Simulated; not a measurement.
Relaxation: YbIr₂

The command:

```bash
dft run input.yaml --threads 2 --pin off --max-ram 2560MiB --backend cpu --events-out ev --progress --plain --runs-dir out
```

The input file (plane waves):

```yaml
crystal:
  lattice:
    - [0.0, 3.699935, 3.699935]
    - [3.699935, 0.0, 3.699935]
    - [3.699935, 3.699935, 0.0]
  atoms:
    - { symbol: Yb, position: [0.0, 0.0, 0.0] }
    - { symbol: Yb, position: [0.25, 0.25, 0.25] }
    - { symbol: Ir, position: [0.625, 0.625, 0.625] }
    - { symbol: Ir, position: [0.125, 0.625, 0.625] }
    - { symbol: Ir, position: [0.625, 0.625, 0.125] }
    - { symbol: Ir, position: [0.625, 0.125, 0.625] }
kpoints:
  mp_grid: { grid: [6, 6, 6], shift: [0, 0, 0] }
magnetization:
  spin_polarized: false
scf:
  occupations: { method: cold, width: 0.0515 }
  lower_state_search: "off"
hamiltonian:
  pseudopotentials: { kind: paw }
  xc: r2scan
basis:
  ecutwfc: 500
  fft_grid_basis: typed
relax:
  max_steps: 80
  cell: { p_target: 0.0 }
  f_tol: 0.03
output:
  forces: true
  stress: true
  eigenvalues: true
  bader: true
  populations: true
  elf: true
  write_potential: true
  volumetric_format: npy
  dos:
    e_range: [-12, 8]
    de: 0.05
    projected: { site_lists: { Ir: [Ir], Yb: [Yb] } }
  write_density: true
checkpoint:
  read: saved_state
```

Origin of the cell: a known structure type with other elements, at an estimated volume, so it need not be a known compound.

The saved state is a converged single point of the same cell.

Steps («new basis» is an SCF on plane waves selected anew at the same cell):

```
step  ΔF (meV/atom)  max force component (eV/Å)  P (GPa)  volume (Å³)  SCF iterations   step was
   1            0.0                       0.000     8.56       101.30              12   accepted
   2           25.6                       0.000   -11.02       112.13              14   rejected
   3          -16.4                       0.000    -0.94       105.77              16   accepted
   4          -16.7                       0.000    -0.01       105.28               8   accepted
   5          -17.1                       0.000     0.00       105.28               9  new basis
```

Step 1, with forces in eV/Å:

```xyz
6
Lattice="0.000 3.700 3.700 3.700 0.000 3.700 3.700 3.700 0.000" Properties=species:S:1:pos:R:3:forces:R:3 pbc="T T T" step=1
Yb    0.000    0.000    0.000    0.000    0.000    0.000
Yb    1.850    1.850    1.850    0.000    0.000    0.000
Ir    4.625    4.625    4.625    0.000    0.000    0.000
Ir    4.625    2.775    2.775    0.000    0.000    0.000
Ir    2.775    2.775    4.625    0.000    0.000    0.000
Ir    2.775    4.625    2.775    0.000    0.000    0.000
```

Step 3, with forces in eV/Å:

```xyz
6
Lattice="0.000 3.754 3.754 3.754 0.000 3.754 3.754 3.754 0.000" Properties=species:S:1:pos:R:3:forces:R:3 pbc="T T T" step=3
Yb    0.000    0.000    0.000    0.000    0.000    0.000
Yb    1.877    1.877    1.877    0.000    0.000    0.000
Ir    4.692    4.692    4.692    0.000    0.000    0.000
Ir    4.692    2.815    2.815    0.000    0.000    0.000
Ir    2.815    2.815    4.692    0.000    0.000    0.000
Ir    2.815    4.692    2.815    0.000    0.000    0.000
```

Step 5, with forces in eV/Å:

```xyz
6
Lattice="0.000 3.748 3.748 3.748 0.000 3.748 3.748 3.748 0.000" Properties=species:S:1:pos:R:3:forces:R:3 pbc="T T T" step=5
Yb    0.000    0.000    0.000    0.000    0.000    0.000
Yb    1.874    1.874    1.874    0.000    0.000    0.000
Ir    4.685    4.685    4.685    0.000    0.000    0.000
Ir    4.685    2.811    2.811    0.000    0.000    0.000
Ir    2.811    2.811    4.685    0.000    0.000    0.000
Ir    2.811    4.685    2.811    0.000    0.000    0.000
```

* Free energy lowered by: 17.1 meV/atom
* Volume change: 3.93 %
* Final pressure: 0.00 GPa
* Relaxation steps listed: 5

Caveats: f shells without a U or exact exchange are poorly placed; no spin polarisation, so a magnetic state may lie lower; no spin-orbit coupling, though heavy elements are present; the relaxation held the start's symmetry, so the end may be a saddle point.

Time: 83 s of wall time on 2 CPU thread(s) of a shared host, from a saved density.
